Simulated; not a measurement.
Total density of states per atom from LDA in a plane-wave PAW code, in 0.25 eV bins, energy from the valence-band maximum:

| E (eV) | states/eV/atom |
|---|---|
| -7.87 | 0.03 |
| -7.62 | 0.00 |
| -7.37 | 0.00 |
| -7.12 | 0.00 |
| -6.87 | 0.00 |
| -6.62 | 0.00 |
| -6.37 | 0.00 |
| -6.12 | 0.00 |
| -5.87 | 0.00 |
| -5.62 | 0.01 |
| -5.37 | 0.06 |
| -5.12 | 0.07 |
| -4.87 | 0.15 |
| -4.62 | 0.15 |
| -4.37 | 0.29 |
| -4.12 | 0.34 |
| -3.87 | 0.32 |
| -3.62 | 0.53 |
| -3.37 | 0.73 |
| -3.12 | 0.86 |
| -2.87 | 0.81 |
| -2.62 | 1.15 |
| -2.37 | 0.99 |
| -2.12 | 0.81 |
| -1.87 | 0.82 |
| -1.62 | 1.06 |
| -1.37 | 1.02 |
| -1.12 | 1.12 |
| -0.87 | 1.34 |
| -0.62 | 0.87 |
| -0.37 | 0.75 |
| -0.12 | 0.16 |
| 0.13 | 0.00 |
| 0.38 | 0.00 |
| 0.63 | 0.00 |
| 0.88 | 0.03 |
| 1.13 | 0.13 |
| 1.38 | 0.21 |
| 1.63 | 0.23 |
| 1.88 | 0.20 |
| 2.13 | 0.18 |
| 2.38 | 0.18 |
| 2.63 | 0.19 |
| 2.88 | 0.21 |
| 3.13 | 0.42 |
| 3.38 | 0.78 |
| 3.63 | 0.61 |
| 3.88 | 0.47 |
| 4.13 | 0.89 |
| 4.38 | 2.14 |
| 4.63 | 3.94 |
| 4.88 | 3.26 |

### Question
Which of these materials gives this?
A. BaTiO3, Amm2 (Ba on 2a, Ti on 2b, O on 4e, O on 2a)
B. LaBiS2O, P4/nmm (Pearson symbol tP10)
C. ReS2, R3m (Re on 3a, S on 3a, S on 3a)
D. La, hcp (Mg type)

### Answer
B, LaBiS2O, P4/nmm (Pearson symbol tP10). Top 1 eV of the valence band: S 3p 69 %, O 2p 16 %. Bottom 1 eV of the conduction band: Bi 6p 64 %, S 3p 17 %, S 3s 10 %. Projections are on Löwdin-orthogonalised atomic valence shells; empty p or d shells of many metals are not among them.

The first step of the workflow began from a Materials Project structure, measured or hypothetical; the Crystallography Open Database copy checked does not list it. Whether it is the stable phase at ambient conditions was not checked. The cell was relaxed with LDA under the symmetry of its start; phonons show weakly imaginary modes. A crystal of weakly bound layers computed without a dispersion correction: the cell and the soft elastic constants depend strongly on that. Scalar-relativistic: spin–orbit coupling is off unless named, which matters more the heavier the elements.

Potentials: the earlier of the program's two PAW sets. The files were generated under PBE; for other functionals the program regenerates the frozen cores, and for LDA and PBEsol the local potential too.
